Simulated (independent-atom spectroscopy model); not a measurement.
**Electron backscattering and penetration of C**

Material: C, density 2.2 g/cm³ (nominal value). Monte Carlo simulation with 6000 electron tracks, free-atom Dirac elastic cross sections and the Joy-Luo stopping power; no straggling, secondaries or channelling.

Input settings:

```yaml
task: "sem"
elements: ["C"]
counts: [1]
density: 2.2   # g/cm^3
beam_energy: [7, 10, 15]   # keV
tilt: 30   # deg
```

Beam tilt 30° from the normal.

```
beam (keV)  backscatter coefficient  mean exit energy / beam energy  depth holding 99 % of tracks (nm)  median deposition depth (nm)  radius holding 90 % of exits (nm)
         7                     0.08                            0.56                                580                           240                                410
        10                     0.08                            0.55                               1100                           450                                780
        15                     0.08                            0.55                               2200                           930                               1600
```

Run: 0.49 s of CPU time on 1 thread of Intel(R) Xeon(R) Processor @ 2.60GHz (shared host), peak memory 0.87 GiB.
